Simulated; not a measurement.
Input:

V₄GaS₈ (space group F-43m)

```xyz
13
Lattice="0.0000 4.7543 4.7543 4.7543 0.0000 4.7543 4.7543 4.7543 0.0000" Properties=species:S:1:pos:R:3 pbc="T T T"
Ga     4.7543     4.7543     4.7543
V      0.9877     3.7666     3.7666
V      0.9877     0.9877     0.9877
V      3.7666     3.7666     0.9877
S      6.0625     3.4462     6.0625
S      3.4462     6.0625     6.0625
S      3.4462     3.4462     3.4462
S      6.0625     6.0625     3.4462
V      3.7666     0.9877     3.7666
S      8.2675     5.9954     5.9954
S      8.2675     8.2675     8.2675
S      5.9954     5.9954     8.2675
S      5.9954     8.2675     5.9954
```

This relaxed cell (volume V₀) is scaled evenly in all directions, its shape held. The atoms relax within the cell's symmetry.

Calculation: PBEsol (plane waves to 420 eV, PAW, scalar-relativistic). k mesh 7×7×7 (Γ-centred), Fermi-Dirac smearing 0.05 eV. The energy includes the smearing's −TS. Compression counts positive. The relaxation of V4GaS8 began in R3m and ended in this group. V4GaS8 is run without spin polarisation. V4GaS8 was relaxed with its symmetry unable to fall. The zero of ΔE is the relaxed starting cell.

The scan covers V/V₀ from 0.900 to 1.100 in 9 points.

### Question
What is ΔE at V/V₀ = 0.900?

### Answer
57 meV/atom.

### Question
What is ΔE at V/V₀ = 1.100?

### Answer
38 meV/atom.

### Question
What pressure does the cell carry at V/V₀ = 0.900?

### Answer
12.2 GPa.

(Under strain, the slope of the energy per volume gives the stress and its curvature an elastic modulus.)
